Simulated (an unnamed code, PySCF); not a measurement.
# Data sheet of ClCs (SMILES [Cl][Cs])

**Molecular properties.** Dipole moment: 10.80 D (CAM-B3LYP/def2-TZVPD, PySCF) [1]. Dipole moment: 10.76 D (M06-2X/def2-TZVPD, PySCF) [1]. Dipole moment: 10.24 D (PBE/def2-TZVPD, PySCF) [1]. Dipole moment: 10.59 D (r2SCAN/def2-TZVPD, PySCF) [1]. Highest occupied level: -7.30 eV (CAM-B3LYP/def2-TZVPD, PySCF) [1]. Highest occupied level: -7.21 eV (M06-2X/def2-TZVPD, PySCF) [1]. Highest occupied level: -4.73 eV (PBE/def2-TZVPD, PySCF) [1]. Highest occupied level: -4.94 eV (r2SCAN/def2-TZVPD, PySCF) [1]. Mean static polarisability: 47.5 bohr³ (CAM-B3LYP/def2-TZVPD, PySCF) [1]. Mean static polarisability: 46.7 bohr³ (M06-2X/def2-TZVPD, PySCF) [1]. Mean static polarisability: 54.7 bohr³ (PBE/def2-TZVPD, PySCF) [1]. Mean static polarisability: 49.5 bohr³ (r2SCAN/def2-TZVPD, PySCF) [1]. Orbital gap: 6.50 eV (CAM-B3LYP/def2-TZVPD, PySCF) [1]. Orbital gap: 6.06 eV (M06-2X/def2-TZVPD, PySCF) [1]. Orbital gap: 3.11 eV (PBE/def2-TZVPD, PySCF) [1]. Orbital gap: 4.03 eV (r2SCAN/def2-TZVPD, PySCF) [1]. Atomisation energy: 106.9 kcal/mol (CCSD(T)/CBS(def2-TZVPP,def2-QZVPP) + [CCSDT(Q) - CCSD(T)]/def2-QZVPP + [CCSDTQ - CCSDT(Q)]/def2-SVP, the unnamed code) [2].

[1] gas phase, geometry B3LYP-D3(BJ)/def2-TZVPD. [2] electronic, to ground-state atoms. No spin-orbit coupling.

Levels differ between rows, so values are not all on one footing.
